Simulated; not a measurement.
SiO2 (rutile, space group No. 136) at seven volumes, r²SCAN in a plane-wave PAW code, shape and atoms relaxed at each. One row is withheld.

```tsv
V (Å³/atom)	P (GPa)	gap on the k-mesh (eV)
7.087	36.13	7.87
7.321	21.96	7.59
7.555	10.01	7.03
7.788	0.00	6.53
8.022	-8.24	6.07
8.256	?	?
8.489	-19.94	5.34
```

**Question.** Fit the shown pressures and predict the withheld one.

**Answer.** P = (3/2)B₀(x^(7/2) − x^(5/2))[1 + (3/4)(B′ − 4)(x − 1)] with x = (V₀/V)^(2/3). Least squares on the six rows gives V₀ = 7.790 Å³/atom, B₀ = 296 GPa, B′ = 5.49. At V = 8.256, x = 0.9620 and P = -14.66 GPa. The run itself gave -14.86 GPa.

**Question.** Do the same for the gap.

**Answer.** A parabola in y = ln(V/V₀) gives E_g = 6.56 + (-14.6)y + (0)y² eV; at y = 0.0581 that is 5.71 eV. The run gave 5.68 eV. The zero curvature is no property of the whole range: the gap's rise on compression steepens down to 7.321 Å³/atom and then slows sharply, and the parabola averages over both.

Space group P4_2/mnm (rutile). This is a known high-pressure phase of the composition, computed here without thermal motion. The cells were relaxed with r²SCAN under the symmetry of their start; phonons on a q-mesh, run only for the zero-pressure cell, show no instability there.

Potentials: the earlier of the program's two PAW sets. The files were generated under PBE; for other functionals the program regenerates the frozen cores, and for LDA and PBEsol the local potential too.
